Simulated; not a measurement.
YOF in space group R-3m (No. 166; Y on 6c, F on 6c, O on 6c) at seven volumes, DFT-PBE with PAW potentials, shape and atoms relaxed at each. One row is withheld.

```tsv
V (Å³/atom)	P (GPa)	gap on the k-mesh (eV)
12.205	15.29	5.14
12.607	9.31	5.09
13.010	4.25	5.04
13.412	0.00	4.98
13.815	-3.51	4.93
14.217	-6.20	4.90
14.619	?	?
```

Problem. Fit the shown pressures and predict the withheld one.

Solution. P = (3/2)B₀(x^(7/2) − x^(5/2))[1 + (3/4)(B′ − 4)(x − 1)] with x = (V₀/V)^(2/3). Least squares on the six rows gives V₀ = 13.416 Å³/atom, B₀ = 126 GPa, B′ = 5.29. At V = 14.619, x = 0.9444 and P = -8.62 GPa. The run itself gave -7.38 GPa. From the sixth volume to the seventh the relaxed cell stretches along c only, while a shrinks slightly; the fit to the smaller volumes does not foresee this change of shape.

Problem. Do the same for the gap.

Solution. A parabola in y = ln(V/V₀) gives E_g = 4.98 + (-1.6)y + (1)y² eV; at y = 0.0859 that is 4.85 eV. The run gave 4.91 eV, so the parabola through the shown rows does not carry over to this cell, whose shape has changed as well as its volume.

The workflow started from an entry of the Crystallography Open Database (COD). Its standing as an ambient phase is unchecked. The cell was relaxed with PBE under the symmetry of its start; its stability against distortions is not shown here. No spin polarisation was allowed. Spin–orbit coupling is left out wherever it is not named.

Potentials: the later of the program's two PAW sets.
